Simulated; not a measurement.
Input:

GaN:
```xyz
2
Lattice="-1.4265 1.4265 2.4695 1.4265 -1.4265 2.4695 1.4265 1.4265 -2.4695" Properties=species:S:1:pos:R:3 pbc="T T T"
Ga     0.0000     0.0000     3.7350
N      0.0000     0.0000     1.7720
```

This is the r²SCAN-relaxed structure.

Question: All from r²SCAN in a plane-wave PAW code, unless another level is named. Give the Bader charges.

Answer: Ga +1.71, N -1.71 e.

Question: Predict the static dielectric constant ε0 (ions relaxed, cell fixed).

Answer: 32.6 (xx = yy), 13.7 (zz).

Question: Predict the Born charges (a third of the trace).

Answer: Ga +3.26, N -3.26 e.

Question: Next, the largest static χ(2) component?

Answer: 9.1 pm/V.

Question: And the electronic dielectric constant ε∞ (DFPT)?

Answer: 7.12 (xx = yy), 6.47 (zz).

Space group I4mm. The first step of the workflow began from a Materials Project structure, measured or hypothetical; the Crystallography Open Database copy checked does not list it. It is not the phase usual at ambient conditions (space group No. 186, 216). The r²SCAN relaxation kept the symmetry of its start; of distortions, only those at the zone centre were tested. Scalar-relativistic: spin–orbit coupling is off unless named, which matters more the heavier the elements.

Potentials: the earlier of the program's two PAW sets. The files were generated under PBE; for other functionals the program regenerates the frozen cores, and for LDA and PBEsol the local potential too.
